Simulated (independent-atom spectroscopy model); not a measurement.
X-ray reflectivity of In / AlN / Al₂O₃

Calculated: specular X-ray reflectivity by Parratt recursion with Névot-Croce roughness and Henke factors; no beam divergence or background; θ is the grazing angle of incidence, not 2θ. Photon energy 6930.3 eV; layers from the top.

```csv
layer,density (g/cm³),thickness (nm),roughness of its top (nm)
In,6.87,49.5,0.56
AlN,2.97,24.6,0.6
Al₂O₃,3.95,substrate,0.46
```

(θ (°), log₁₀ R): (0.070, -0.02), (0.090, -0.03), (0.110, -0.03), (0.130, -0.04), (0.150, -0.05), (0.170, -0.05), (0.190, -0.06), (0.210, -0.07), (0.230, -0.08), (0.250, -0.09), (0.270, -0.10), (0.290, -0.11), (0.310, -0.13), (0.330, -0.15), (0.350, -0.18), (0.370, -0.23), (0.390, -0.31), (0.410, -0.45), (0.430, -0.63), (0.450, -0.84), (0.470, -0.96), (0.490, -1.09), (0.510, -1.28), (0.530, -1.36), (0.550, -1.36), (0.570, -1.59), (0.590, -1.74), (0.610, -1.61), (0.630, -1.73), (0.650, -1.98), (0.670, -2.01), (0.690, -1.95), (0.710, -1.96), (0.730, -2.17), (0.750, -2.43), (0.770, -2.19), (0.790, -2.13), (0.810, -2.40), (0.830, -2.65), (0.850, -2.50), (0.870, -2.44), (0.890, -2.48), (0.910, -2.67), (0.930, -2.97), (0.950, -2.72), (0.970, -2.55), (0.990, -2.75), (1.010, -3.17), (1.030, -3.01), (1.050, -2.85), (1.070, -2.89), (1.090, -3.01), (1.110, -3.28), (1.130, -3.36), (1.150, -3.02), (1.170, -2.97), (1.190, -3.32), (1.210, -3.67), (1.230, -3.32), (1.250, -3.23)

The reflectivity stays below one half from 0.39° on. Away from its ends the grid shows 8 minima deeper than 0.02 in log₁₀ R, and log₁₀ R is -3.2 at 1.25°. Above the critical angle this step would barely resolve the fastest fringes.
